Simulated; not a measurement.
What DFT gives for ThSi₂Pt₂

```
Si Th Pt
1.0
     0.00000    4.26305    0.00000
     4.26305    0.00000    0.00000
     2.13153    2.13153   -5.17303
Si Th Pt
2 1 2
Cartesian
  2.1315 2.1315 -1.3450
  4.2631 4.2631 -3.8280
  0.0000 0.0000 0.0000
  2.1315 4.2631 -2.5865
  4.2631 2.1315 -2.5865
```

Level: r2SCAN, no spin polarisation; 500 eV; 9×9×9 Γ-centred mesh; fermi-dirac occupations (width 0.1 eV); the program, fixed geometry.

Task: Is there a gap?

Result: It is a metal, with about 2.7 states/eV a cell as the mean within 0.25 eV of the Fermi level, mostly Pt d (31 %), Th d (24 %) and Si p (23 %).

Task: What is the formation energy?

Result: -1.03 eV an atom against the elements' usual phases (free molecules for gases, crystals otherwise, with no correction for O₂ or N₂), so it is bound against them; other compounds may still compete. Relaxing would lower it.

Task: Is the cell too large or too small?

Result: The pressure is -4.8 GPa (compression positive), so with the atoms held at these fractions the cell would first shrink; the forces are large, so a full relaxation may end otherwise. The principal stresses -9.1, -2.6, -2.6 GPa differ, so its shape would change too.

Task: Where is the largest force?

Result: The largest is on Si1 (and as large on other atoms): 0.94 eV/Å, components (0.00, 0.00, 0.94). It makes 120° with the line to a nearest neighbour, Pt4 at 2.47 Å.

Task: Give the Bader charges.

Result: Bader charges in e: Th +1.94, Si +0.36, Pt -1.33. In the mean Th gives up most and Pt takes most.

Origin: a known structure type with other elements, at an estimated volume, so it need not be a known compound.

The run behind this (5 atoms in its input) needed 2.8 min of wall time on one thread (processor not recorded). The program was a development build.
